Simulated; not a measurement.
**What DFT gives for YRh$_{2}$**

```
Rh Y
1.0
     0.00000    3.77584    3.77584
     3.77584    0.00000    3.77584
     3.77584    3.77584    0.00000
Rh Y
4 2
Direct
  0.62500 0.62500 0.62500
  0.12500 0.62500 0.62500
  0.62500 0.62500 0.12500
  0.62500 0.12500 0.62500
  0.00000 0.00000 0.00000
  0.25000 0.25000 0.25000
```

Method: PBE, spin-orbit coupling; PAW, plane waves to 420 eV, 8×8×8 Γ-centred mesh, fermi-dirac occupations (width 0.021 eV), atoms fixed.

The state carries no moments; the state need not be the lowest.

- Electronic structure: It is a metal, with about 4 states/eV a cell as the mean within 0.25 eV of the Fermi level, mostly Rh d (73 %) and Y d (19 %).
- Forces: The forces vanish by the symmetry of the sites.
- Stress: The pressure is -0.3 GPa (compression positive), so with the atoms held at these fractions the cell is close to zero pressure.
- Charges: Bader charges in e: Y +1.57, Rh -0.78. In the mean Y gives up most and Rh takes most.
- Formation energy: -0.73 eV an atom against the elements' usual phases (free molecules for gases, crystals otherwise, with no correction for O₂ or N₂), so it is bound against them; other compounds may still compete. 

Origin: a database entry at a rescaled volume.

Time and hardware: the run behind this (6 atoms in its input) took 1.9 min (wall time) on 2 threads (processor not recorded). The program was a development build.
